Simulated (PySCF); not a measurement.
## Data sheet of H4GeO4 (SMILES [OH][Ge]([OH])([OH])[OH])

```csv
quantity,value,level,conditions
highest occupied level,-8.93 eV,"B3LYP/def2-TZVP, PySCF",[1]
highest occupied level,-7.40 eV,"PBE/def2-TZVP, PySCF",[1]
highest occupied level,-7.82 eV,"r2SCAN/def2-TZVP, PySCF",[2]
orbital gap,8.24 eV,"B3LYP/def2-TZVP, PySCF",[1]
orbital gap,6.14 eV,"PBE/def2-TZVP, PySCF",[1]
orbital gap,7.06 eV,"r2SCAN/def2-TZVP, PySCF",[2]
```

[1] gas phase, geometry PBE0-D3(BJ)/def2-SVP. [2] gas phase, geometry ωB97X-D3(BJ)/def2-SVP.

Levels differ between rows, so values are not all on one footing.
